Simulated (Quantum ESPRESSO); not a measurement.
# Planted mistakes on one cell of GeGaAl2O5N

Calculated results; nothing here was measured. They come from pw.x of Quantum ESPRESSO 7.5, a plane-wave density functional program, with PseudoDojo standard norm-conserving files (v0.5 for PBE, v0.4.1 for LDA and PBEsol). The cells are made up: elements, strain and atom displacements were drawn at random, and nothing was relaxed. There is no spin polarisation, spin-orbit coupling or dispersion term.

The cell has 10 sites of a corundum lattice. Sites 1 to 4 hold Ge Ga Al Al; sites 5 to 10 hold O O O O O N. Cell vectors in Å: (2.516, 1.445, 4.463); (-2.512, 1.409, 4.472); (-0.029, -2.868, 4.472). Settings: PBE, cutoff 1143 eV, 5 x 5 x 5 k mesh shifted by half a step, Fermi-Dirac smearing of 0.025 eV.

The intended run has a self-consistency threshold of 1e-07 eV, a smearing term of 0.000 eV, a pressure of -1.87 GPa and 12 iterations. Each further run changes one thing: atoms of sites 2 and 3 exchanged; cutoff 725 eV; k mesh 1 x 1 x 1; one electron removed; smearing 0.63 eV; threshold 0.3 eV. A coarse mesh keeps the shift, and a charged cell sits in a uniform background.

```
run,change of free energy (eV),smearing term -TS (eV),change of P (GPa),largest change of a force component (eV/Å),iterations
A,-0.280,0.000,-1.02,1.590,12
B,-0.155,-0.640,1.84,0.254,11
C,7.907,0.000,-96.05,0.161,12
D,-1.768,0.000,-3.82,0.465,11
E,0.050,0.000,4.62,0.372,4
F,-9.386,-0.017,-24.39,1.302,14
```

A rerun of the intended cell at 1437 eV and k mesh 7 x 7 x 7 moved values by no more than 0.003 eV in the cell's energy, 0.02 GPa in stress and 0.002 eV/Å in force.

Question: which change belongs to which run?

## Worked reading

Run E has the fewest iterations, as a run stopped early does. Run B has the largest smearing term, as wide smearing gives. Run C has a higher energy and the largest fall in pressure, as too small a basis gives. Energies from files of another functional, or of a charged cell, have another zero and say nothing on stability; the pressure of a charged cell rests on the program's zero of potential too.

## Key

| run | change |
| --- | --- |
| A | atoms of sites 2 and 3 exchanged |
| B | smearing 0.63 eV |
| C | cutoff 725 eV |
| D | k mesh 1 x 1 x 1 |
| E | threshold 0.3 eV |
| F | one electron removed |